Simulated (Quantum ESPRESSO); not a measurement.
```xyz
5
Lattice="-2.6413 2.6413 2.6413 2.6413 -2.6413 2.6413 2.6413 2.6413 -2.6413" Properties=species:S:1:pos:R:3 pbc="T T T"
Si     0.0000     0.0000     0.0000
F      1.7597    -1.7597     1.7597
F      0.8815     0.8815     0.8815
F     -1.7597     1.7597     1.7597
F      1.7597     1.7597    -1.7597
```
The cell was made here from a computed Materials Project entry: F2 and its equivalents moved by 0.04 Å along (0.58, -0.58, 0.58), space group kept. The parent is SiF4 in I-43m; whether this form has been observed was not checked. Stability against distortions was not tested.

A lattice sum over point charges, one formal value an element (Si +4, F -1), with no Sternheimer factor, costs far less than a self-consistent run. Taken along the main axis of each site's self-consistent tensor, it gives:

```tsv
site	V along that axis, point charges (a.u.)
F (atoms 2, 3, 4, 5)	0.325
```

### Question
How do the values of PBE PAW (JTH datasets; density from pw.x of a modified build of Quantum ESPRESSO, gradients reconstructed from it by a script) compare?

### Answer
```
site  Vzz, PAW (a.u.)  PAW over point charges
----  ---------------  ----------------------
F               1.072                     3.3
```
  Cores are frozen. Against all-electron runs on small test molecules, this scheme's |Vzz| missed by −6 to +4 % (−29 % in KF) on F.
